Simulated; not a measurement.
The relaxed structure here is a generated cell of TiAl3: the first start was made by placing the elements on the sites of a structure type, and the end was not matched to a known phase here, so it may be hypothetical. Known forms of TiAl3 include space group No. 139.

A relaxed structure of TiAl$_{3}$. Method: r2SCAN (plane waves to 500 eV, PAW, scalar-relativistic).

```xyz
8
Lattice="5.0809 0.0000 0.0000 0.0000 5.0809 0.0000 0.0000 0.0000 5.0809" Properties=species:S:1:pos:R:3 pbc="T T T"
Al     1.2702     0.0000     2.5405
Al     3.8107     0.0000     2.5405
Al     0.0000     2.5405     1.2702
Al     0.0000     2.5405     3.8107
Al     2.5405     1.2702     0.0000
Al     2.5405     3.8107     0.0000
Ti     0.0000     0.0000     0.0000
Ti     2.5405     2.5405     2.5405
```

Q: Find the space group and the Wyckoff positions (tolerance 0.01 Å).

A: Space group Pm-3n (No. 223); a = 5.081 Å, b = 5.081 Å, c = 5.081 Å, α = 90.00°, β = 90.00°, γ = 90.00°

```
atom  site  symmetry       x       y       z
----  ----  --------  ------  ------  ------
Al      6c     -4m.2  0.0000  0.5000  0.2500
Ti      2a      m-3.  0.0000  0.0000  0.0000
```

This is the A15 (Cr3Si type).

Q: Give the shortest distances between elements (the closest pairs, up to four, under 3.6 Å).

A: Al–Al 2.54 Å; Al–Ti 2.84 Å.

The volume per atom is 16.40 Å³, the band gap is zero (metallic) and the density of states at the Fermi level is about 0.55 states/eV/atom (0.05 eV Fermi–Dirac broadening, 9×9×9 k-mesh).

No spin polarisation in the result.

The run could not lose the symmetry of its start, so the end can be a saddle point.

All atoms sit on sites fixed by symmetry, so only the cell could relax.
